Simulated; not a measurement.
SiSe$_{2}$ (SiS2 type, space group Ibam)

```
SiSe2
1.0
   -3.15068     4.65079     2.92779
    3.15068    -4.65079     2.92779
    3.15068     4.65079    -2.92779
Se Si
4 2
Cartesian
  1.85791   3.45745   2.92779
  1.29277  -1.19334   2.92779
  1.85791   5.84413   0.00000
  1.29277   1.19334   0.00000
  0.00000   0.00000   4.39169
  0.00000   0.00000   1.46390
```

In each cell atom 2 (Se, nearest neighbour Si at 2.289 Å; its periodic images, 5.9 Å or more away, move with it) moves by s·(0.707, 0.707, 0.000) (along Cartesian [110]), the rest being held.

The numbers are results of PBEsol (plane waves to 420 eV, PAW, scalar-relativistic), not measurements. k mesh 6×6×6 (Γ-centred), Fermi-Dirac smearing 0.05 eV. Energies are smeared free energies. F∥ is the force on the atom along that direction. SiSe2 was relaxed with its symmetry unable to fall. The zero of ΔE is the undisplaced structure.

Problem. Give the computed ΔE (eV/cell) and F∥ (eV/Å) at s (Å) = -0.230, -0.184, -0.138, -0.046, 0.092.

Solution. 
| s (Å) | ΔE (eV/cell) | F∥ (eV/Å) |
|---|---|---|
| -0.230 | 0.0390 | 0.346 |
| -0.184 | 0.0248 | 0.272 |
| -0.138 | 0.0139 | 0.202 |
| -0.046 | 0.0016 | 0.067 |
| 0.092 | 0.0063 | -0.139 |

(For displaced atoms, the force is minus the slope of the energy, and its curvature is a force constant, which sets phonon frequencies.)
